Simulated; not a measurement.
CaCd2P2 in space group P-3m1 (No. 164; Ca on 1a, Cd on 2d, P on 2d), PBEsol (plane waves, PAW). The conduction-band minimum lies at Γ, with 1 equivalent valley. Second derivatives d²E/dk² of the lowest band at one valley (eV·Å²), along Cartesian directions:

```tsv
direction	d²E/dk²
[100]	82.56
[010]	82.56
[001]	43.48
[110]	82.56
[101]	63.29
[011]	63.31
```

Q: Find the principal effective masses, the density-of-states mass and the conductivity mass.

A: Off-diagonal terms follow from H_xy = H[110] − (H_xx + H_yy)/2, and m*/mₑ = 7.620 eV·Å² over each eigenvalue: 0.092, 0.092, 0.18. One valley's DOS mass (m₁m₂m₃)^(1/3) = 0.11, conductivity mass 3/(Σ 1/mᵢ) = 0.11 mₑ.

Q: What effective density of states Nc follows at 300 K for parabolic valleys?

A: Nc = 2.509e19 × 1 × (0.11)^(3/2) ≈ 9.2e17 cm⁻³.

The first step of the workflow began from a Materials Project structure, measured or hypothetical; the Crystallography Open Database files this formula in space group No. 164, but the cells were not matched. Whether it is the stable phase at ambient conditions was not checked. The PBEsol relaxation kept the symmetry of its start; whether a distortion lowers the energy is not shown. Spin–orbit coupling is left out wherever it is not named.

Potentials: the later of the program's two PAW sets.

Edges and masses are those of Kohn–Sham bands, whose gap is no quasiparticle gap.
